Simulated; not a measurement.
Notes on RbH

```
Rb H
1.0
     0.00000    3.04481    3.04481
     3.04481    0.00000    3.04481
     3.04481    3.04481    0.00000
Rb H
1 1
Cartesian
  0.0000 0.0000 0.0000
  3.0448 3.0448 3.0448
```

Method: PBE, no spin polarisation; PAW, plane waves to 420 eV, 7×7×7 Γ-centred mesh, fermi-dirac occupations (width 0.1 eV), atoms fixed.

Question: What does the stress say?

Answer: The pressure is -0.2 GPa (compression positive), so with the atoms held at these fractions the cell is close to zero pressure.

Question: How is the charge shared?

Answer: Bader charges in e: Rb +0.76, H -0.76. In the mean Rb gives up most and H takes most.

Question: What is the formation energy?

Answer: -0.16 eV an atom against the elements' usual phases (free molecules for gases, crystals otherwise, with no correction for O₂ or N₂), so it is bound against them; other compounds may still compete. Relaxing would lower it.

Question: Describe some of the short contacts.

Answer: Rb–H at 3.04 Å: least valence density 0.06 e/Å³ and ELF 0.06 there, a closed-shell (ionic or weak) contact. These are pseudo-fields; inside the PAW spheres they differ from the all-electron ones.

Question: Metal or insulator? Give the gap.

Answer: The gap is 2.93 eV, direct at the points sampled.

Question: Are the atoms at rest?

Answer: The forces vanish by the symmetry of the sites.

Origin: a database entry at a rescaled volume. Caveats: the mesh misses a band edge that the path finds.

Time and hardware: the run behind this (2 atoms in its input, 3 SCF iterations) took 6.7 s on one thread (processor not recorded). The program was a development build.
